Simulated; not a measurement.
**Relaxing Ca3CdO**

The calculation used DFT r2SCAN, scalar-relativistic, plane waves, PAW. Settings: 500 eV cutoff, 8×8×8 k-mesh, Gaussian smearing of 0.10 eV, no spin polarisation.

What was changed in Ca3PbO: Pb → Cd on all its sites, cell and atoms relaxed.

Command:

```bash
dft run input.yaml --threads 1 --pin off --max-ram 2560MiB --backend cpu --events-out ev --progress --plain --runs-dir out
```

Input:

```yaml
crystal:
  lattice:
    - [4.8278657888, 0.0, 0.0]
    - [0.0, 4.8278657888, 0.0]
    - [0.0, 0.0, 4.8278657888]
  atoms:
    - { symbol: Ca, position: [0.0, 0.5, 0.5] }
    - { symbol: Ca, position: [0.5, 0.0, 0.5] }
    - { symbol: Ca, position: [0.5, 0.5, 0.0] }
    - { symbol: Cd, position: [0.0, 0.0, 0.0] }
    - { symbol: O, position: [0.5, 0.5, 0.5] }
basis:
  ecutwfc: 500
kpoints:
  mp_grid: { grid: [8, 8, 8] }
hamiltonian:
  xc: r2scan
scf:
  occupations: { method: gaussian, width: 0.1 }
output:
  forces: true
  stress: true
  eigenvalues: true
relax:
  adjacent_minimum: "off"
  f_tol: 0.01
  max_steps: 60
  cell: { stress_tol: 0.1 }
```

F is the free energy. Steps run on the plane waves of an earlier cell, but the last one, and at times one on the way, on a freshly chosen basis, so a repeated geometry can differ a little in energy.

Steps:

```
step F − F(1) (eV) largest force component (eV/Å) V (Å³/atom) P (GPa)
   1         0.0000                           0.000       22.506     1.38
   2        -0.0108                           0.000       23.256    -0.34
   3        -0.0118                           0.000       23.105    -0.01
   4        -0.0125                           0.000       23.105    -0.01
```

Relaxed structure:

```yaml
crystal:
  lattice:
    - [4.87034, 0.00000, 0.00000]
    - [0.00000, 4.87034, 0.00000]
    - [0.00000, 0.00000, 4.87034]
  atoms:
    - { symbol: Ca, position: [0.00000, 0.50000, 0.50000] }
    - { symbol: Ca, position: [0.50000, 0.00000, 0.50000] }
    - { symbol: Ca, position: [0.50000, 0.50000, 0.00000] }
    - { symbol: Cd, position: [0.00000, 0.00000, 0.00000] }
    - { symbol: O, position: [0.50000, 0.50000, 0.50000] }
```

It takes space group Pm-3m (No. 221, cubic). The conventional cell has a = 4.870 Å, b = 4.870 Å, c = 4.870 Å, α = 90.00°, β = 90.00°, γ = 90.00°. Around Ca (site symmetry 4/mmm) lie 2 O at 2.44 Å. Cd (site symmetry m-3m) has 12 Ca at 3.44 Å as nearest neighbours. O (site symmetry m-3m) is surrounded by 6 Ca at 2.44 Å.

The run converged. Time: 55 s on 1 thread of Arm Neoverse V2, on a shared host, peak memory 0.64 GiB.